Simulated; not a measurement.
**Property card for Ru**

Ru (fcc (Cu type), Fm-3m), a = 3.778 Å, b = 3.778 Å, c = 3.778 Å, α = 90.00°, β = 90.00°, γ = 90.00°; the cell used has 1 atom.

Space group Fm-3m (No. 225), fcc (Cu type); conventional cell a = 3.778 Å, b = 3.778 Å, c = 3.778 Å, α = 90.00°, β = 90.00°, γ = 90.00°.

Method: r²SCAN+D4 (plane waves, PAW). Geometry: relaxed at this level of theory. Other levels are named where they apply.

### Cell and energy

```yaml
volume_per_atom: 13.48 Å³
density: 12.45 g/cm³
```

### Electronic structure

```yaml
electronic_character: metallic (no gap)
Density of states at the Fermi level: 1.0 states/eV per atom (mean over ±0.08 eV)
```

### Mechanics

```yaml
Bulk modulus (Birch–Murnaghan fit): 337 GPa
Pressure derivative B′: 4.8
Elastic constants (relaxed ions, GPa): C11 = 515, C12 = 249, C44 = 269
mechanical_stability: stable (all eigenvalues of C positive)
hill_bulk_and_shear_moduli: 338 and 203 GPa
Young's modulus: 507 GPa
Poisson's ratio: 0.25
debye_temperature_from_the_elastic_constants: 561 K
```

The workflow started from an entry of the Crystallography Open Database (COD), which files this formula under 2 space groups. It is not the phase usual at ambient conditions (space group No. 194). The r²SCAN+D4 relaxation kept the symmetry of its start; its stability against distortions is not shown here. The run is not spin-polarised. The pairwise dispersion correction was not fitted to metals. As this level gives no gap, shear constants depend on the k-mesh and smearing (Fermi–Dirac, 0.1 eV here). On the denser mesh and wider smearing of the elastic run this cell carries a stress of 0.3 GPa. Scalar-relativistic: spin–orbit coupling is off unless named, which matters more the heavier the elements.

Potentials: the later of the program's two PAW sets.
